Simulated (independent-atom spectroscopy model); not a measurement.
## Data sheet for NdCo₅ from an independent-atom model

Density 8.392 g/cm³ (from a cell in the Crystallography Open Database); formula mass 439 g/mol; mass fractions Nd 32.9 %, Co 67.1 %.

**Photon attenuation.** Mixture-rule values, computed from tabulated elemental coefficients (Elam et al. 2002): photoabsorption, coherent and incoherent scattering.

| hν (keV) | μ/ρ (cm²/g) | half-value layer (mm) | photo (%) | coherent (%) | incoherent (%) |
| --- | --- | --- | --- | --- | --- |
| 8.048 | 347.4 | 0.00238 | 99.3 | 0.7 | 0.0 |
| 40 | 4.581 | 0.180 | 90.4 | 6.9 | 2.7 |
| 59.54 | 4.362 | 0.189 | 93.3 | 3.9 | 2.9 |
| 71.1 | 2.747 | 0.301 | 90.9 | 4.6 | 4.5 |
| 122.1 | 0.7097 | 1.16 | 76.6 | 6.8 | 16.6 |
| 140.5 | 0.5166 | 1.60 | 70.6 | 7.3 | 22.1 |
| 200 | 0.2583 | 3.20 | 51.7 | 7.6 | 40.7 |
| 356 | 0.1211 | 6.82 | 22.4 | 5.4 | 72.1 |
| 395 | 0.1101 | 7.50 | 18.7 | 4.9 | 76.4 |
| 634 | 0.07796 | 10.6 | 8.2 | 2.8 | 89.1 |

**Photoelectron survey.** Peak areas are calculated for a homogeneous solid (computed cross sections, dipole angular factors, TPP-2M paths, tabulated binding energies of the elements, no chemical shifts). The TPP-2M gap parameter is set to 0, which shortens the paths if the solid is an insulator. Listed are full shells bound by more than 14 eV, with kinetic energy above 150 eV and area above 1 % of the strongest (a doublet is listed only if both partners pass the cuts on binding and kinetic energy, and then whole if its stronger partner passes 1 %); Auger lines and the 2s levels of N, O and F are left out, and shallow levels are bands in real solids.

Conditions: photon energy 1486.7 eV, 90° between source and analyser.

Peaks as binding energy (eV) (assignment, relative intensity): 21.1 (Nd 5p, 2.1), 58.9 (Co 3p3/2, 17.4), 59.9 (Co 3p1/2, 9.0), 101.0 (Co 3s, 12.0), 120.5 (Nd 4d, 20.9), 224.6 (Nd 4p3/2, 8.6), 243.3 (Nd 4p1/2, 4.0), 319.2 (Nd 4s, 3.5), 778.1 (Co 2p3/2, 100.0), 793.2 (Co 2p1/2, 50.8), 925.1 (Co 2s, 37.4), 980.4 (Nd 3d5/2, 41.5), 1003.3 (Nd 3d3/2, 27.5).

**X-ray fluorescence.** Simulated primary fluorescence of a thick homogeneous sample (Sherman equation, xraylib cascade cross sections); no secondary enhancement or detector response. Only a fixed set of main lines is modelled (Kα, Kβ; from Sc Lℓ, Lη, Lα, Lβ1-4,6,15, Lγ1-3; from Gd Mα and Mβ, which are rough), and Siegbahn partners within 80 eV are merged at their weighted mean. Lines under 1 keV or 0.3 % are left out.

Conditions: 22.163 keV photons, incidence 90°, take-off 30° from the surface.

```
energy (keV)  assignment  relative intensity  depth (μm)
       4.633       Nd Lℓ                0.30         2.3
       5.228    Nd Lα1,2                10.3         3.1
       5.722      Nd Lβ1                 7.7         3.9
       5.723      Nd Lβ4                 1.8         3.9
       5.829      Nd Lβ3                 2.8         4.0
       6.090   Nd Lβ2,15                 2.5         4.5
       6.604      Nd Lγ1                 1.0         3.0
       6.894    Nd Lγ2,3                0.72         2.7
       6.925    Co Kα1,2               100.0         2.7
       7.649    Co Kβ1,3                15.3         3.1
```

The depth is the 1/e sampling depth of each line in this geometry.
